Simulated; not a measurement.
TePt:
```yaml
crystal:
  lattice:
    - [3.39187, 0.00000, 0.00000]
    - [0.00000, 3.39187, 0.00000]
    - [0.00000, 0.00000, 3.39187]
  atoms:
    - { symbol: Pt, position: [0.00000, 0.00000, 0.00000] }
    - { symbol: Te, position: [0.50000, 0.50000, 0.50000] }
```

Relaxed with PBEsol. Special points in fractions of this cell's reciprocal vectors: Γ (0.000, 0.000, 0.000); X (0.000, 0.500, 0.000); M (0.500, 0.500, 0.000); R (0.500, 0.500, 0.500).

Problem. List the band energies nearest the Fermi level at these points for the unnamed program at the PBEsol with spin–orbit coupling level (PAW).

Solution. In eV from the Fermi level; about four levels below and three above (degenerate sets whole), none deeper than 8.9 eV; points with the same levels are listed once.

```tsv
k	below	above
Γ	-1.04 -1.04 -1.04 -1.04	0.62 0.62 6.97 6.97 6.97 6.97
X	-2.48 -2.48 -1.69 -1.69	2.13 2.13 3.10 3.10
M	-1.34 -1.34 -0.40 -0.40	0.87 0.87 7.62 7.62
R	-1.85 -1.85 -1.85 -1.85	0.01 0.01 1.21 1.21 1.21 1.21
```

Space group Pm-3m (CsCl type). The start of the workflow was typed in or built on a structure type; neither database checked (COD, Materials Project) lists it. COD files the formula under space group No. 166, 194. Its standing as an ambient phase is unchecked. Symmetry was held in the PBEsol relaxation; its stability against distortions is not shown here. No spin polarisation was allowed.

Potentials: the earlier of the program's two PAW sets. The files were generated under PBE; for other functionals the program regenerates the frozen cores, and for LDA and PBEsol the local potential too.
